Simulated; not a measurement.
Au$_{2}$Pt:
```
Au2Pt
1.0
    4.64865     0.00000     0.00000
   -2.32433     4.02585     0.00000
    0.00000     0.00000    26.00000
Au Pt
2 1
Direct
  0.33333   0.66667   0.50000
  0.66667   0.33333   0.50000
  0.00000   0.00000   0.50000
```
Free-standing layer in the xy plane with vacuum along z and no interaction between images.

Relaxed with PBE. Special points in fractions of this cell's reciprocal vectors: Γ (0.000, 0.000, 0.000); M (0.500, 0.000, 0.000); K (0.333, 0.333, 0.000).

Problem. List the band energies nearest the Fermi level at these points for DFT-PBE with spin–orbit coupling with PAW potentials.

Solution. In eV from the Fermi level; about four levels below and three above (degenerate sets whole), none deeper than 8.9 eV; points with the same levels are listed once.

```tsv
k	below	above
Γ	-0.18 -0.18 -0.05 -0.05	1.47 1.47 5.68 5.68 5.69 5.69
M	-0.29 -0.29 -0.04 -0.04	0.41 0.41 2.14 2.14
K	-0.17 -0.17 -0.13 -0.13	5.86 5.86 5.87 5.87
```

Space group P6/mmm. The layer was typed in or built on a layer type; whether it exists free-standing was not checked. It is flat by the symmetry kept. Symmetry was held in the PBE relaxation; whether a distortion lowers the energy is not shown. No spin polarisation was allowed.

Potentials: the later of the program's two PAW sets.
